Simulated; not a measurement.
Na2S:
```yaml
crystal:
  lattice:
    - [0.00000, 3.19182, 3.19182]
    - [3.19182, 0.00000, 3.19182]
    - [3.19182, 3.19182, 0.00000]
  atoms:
    - { symbol: Na, position: [0.25000, 0.25000, 0.25000] }
    - { symbol: Na, position: [0.75000, 0.75000, 0.75000] }
    - { symbol: S, position: [0.00000, 0.00000, 0.00000] }
```

Relaxed with LDA.

Task: Decompose the optical modes at the zone centre into irreducible representations, and say which are infrared and Raman allowed.

Result: Point group m-3m: Γ_opt = T1u + T2g. Infrared: T1u. Raman: T2g.

Task: Assign frequencies (DFPT, the unnamed program at the LDA level (PAW); without the LO–TO term).

Result: T2g 198, T1u 220 cm⁻¹.

Space group Fm-3m (anti-fluorite). Symmetry was held in the LDA relaxation; phonons on a q-mesh show no instability.

Potentials: the later of the program's two PAW sets.
